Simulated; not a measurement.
W2CF2:
```yaml
crystal:
  lattice:
    - [2.97925, 0.00000, 0.00000]
    - [-1.48962, 2.58010, 0.00000]
    - [0.00000, 0.00000, 37.00000]
  atoms:
    - { symbol: F, position: [0.00000, 0.00000, 0.42549] }
    - { symbol: W, position: [0.66667, 0.33333, 0.46733] }
    - { symbol: C, position: [0.00000, 0.00000, 0.50000] }
    - { symbol: W, position: [0.33333, 0.66667, 0.53267] }
    - { symbol: F, position: [0.00000, 0.00000, 0.57451] }
```
The layer is periodic in x and y and isolated along z.

Relaxed with PBE.

### Question
All from PBE in a plane-wave PAW code, unless another level is named. Give the electronic character.

### Answer
metallic.

### Question
And the work function?

### Answer
5.51 eV.

### Question
Next, the gap with spin–orbit coupling?

### Answer
none.

Space group P-3m1 (M2XT2 MXene (hcp sites)-type). The layer was typed in or built on a layer type; whether it exists free-standing was not checked. The cell was relaxed with PBE under the symmetry of its start. At this level the flat layer is dynamically unstable (imaginary phonons). No spin polarisation was allowed. No Hubbard U is applied. Scalar-relativistic: spin–orbit coupling is off unless named, which matters more the heavier the elements.

Potentials: the later of the program's two PAW sets.
